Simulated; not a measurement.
## RaSe in the CsCl-type structure

The computed numbers are results of PBEsol, scalar-relativistic (no spin polarisation) in a plane-wave PAW code at 600 eV, Γ-centred 8×8×8 mesh, 0.05 eV Gaussian smearing; PAW files: the program's generated set soft_2.

```
CELL_PARAMETERS angstrom
4.01200 0.00000 0.00000
0.00000 4.01200 0.00000
0.00000 0.00000 4.01200
ATOMIC_POSITIONS crystal
Ra 0.00000 0.00000 0.00000
Se 0.50000 0.50000 0.50000
```

This is a trial structure: the heavier alkaline earths' oxides and chalcogenides take the rock-salt structure.

The cell is relaxed to zero pressure at this level.

Path: Γ–X–M–Γ–R–X | R–M, with Γ = (0.000, 0.000, 0.000), X = (0.000, 0.500, 0.000), M = (0.500, 0.500, 0.000), R = (0.500, 0.500, 0.500) in reciprocal vectors of the calculation's cell.

**Question.** Is it a metal or an insulator, and if it has a gap, where are the band edges on this path?

**Answer.** An insulator with a gap of 1.52 eV on the path, the valence band topping at Γ and the conduction band bottoming at Γ; the smallest direct gap is 1.52 eV.

Bands as a text map, energy in eV from the Fermi level (dashes), each leg drawn with the same width:
```
  2.79 |  *            *                             
  2.57 |             **                  *         **
  2.36 |                      *                      
  2.14 |   *     **      *  *                    *   
  1.93 | *     **  *      **   *          **         
  1.71 |*     *         *    *                       
  1.50 |  *  *      *                             *  
  1.29 |    *        * *   *                         
  1.07 | * *          *     * *                    **
  0.86 |***                 **                       
  0.64 |                                             
  0.43 |                                             
  0.21 |                                             
  0.00 |---------------------------------------------
 -0.21 |                                             
 -0.43 |                                             
 -0.64 |                                             
 -0.86 |***         ****   ****                    **
 -1.07 | * **     **    ***              *           
 -1.29 |     *****         ** **        * **      *  
 -1.50 |        **        *               *          
 -1.71 |  *       *      *                           
 -1.93 |           ******       **     * *       * **
 -2.14 |             * *   *   **                 *  
 -2.36 |   *        *            **     *       **   
 -2.57 |                * *           *              
 -2.79 |           *     *             **       *    
 -3.00 |    *                     **  *        *     
        Γ      X      M      Γ      R      XR       M
```

Formal charges Ra²⁺, Se²⁻ balance and leave closed shells on every ion, so a band insulator is expected, and the gap is 1.52 eV.

Kohn–Sham gaps of semilocal functionals lie under measured ones, often by a third or more. Scalar-relativistic only: spin–orbit splittings of the heavy atoms' levels are missing.

Cost: a run of the PBEsol single point behind this (2 atoms in its input) took 4.4 s (wall time) on 4 threads of Arm Neoverse V1. Command: `dft run input.yaml --threads 4 --pin off --max-ram 4096MiB --backend cpu --events-out ev --progress --plain --runs-dir out`. The host was shared, and the program was a development build.
